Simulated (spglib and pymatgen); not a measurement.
## SnPd3 in Pm-3m

Space group Pm-3m (No. 221); a = b = c = 4.0070 Å, α = β = γ = 90.00°

```
atom  site  symmetry       x       y       z
----  ----  --------  ------  ------  ------
Sn      1a      m-3m  0.0000  0.0000  0.0000
Pd      3c    4/mm.m  0.0000  0.5000  0.5000
```

Task: Expand the sites to the full conventional cell.

Result: 4 atoms, in fractional coordinates:

| atom | x | y | z |
|---|---|---|---|
| Sn | 0.0000 | 0.0000 | 0.0000 |
| Pd | 0.0000 | 0.5000 | 0.5000 |
| Pd | 0.5000 | 0.0000 | 0.5000 |
| Pd | 0.5000 | 0.5000 | 0.0000 |

Structure: Materials Project mp-718, relaxed with DFT. Worked out with spglib and pymatgen to 0.01 Å.
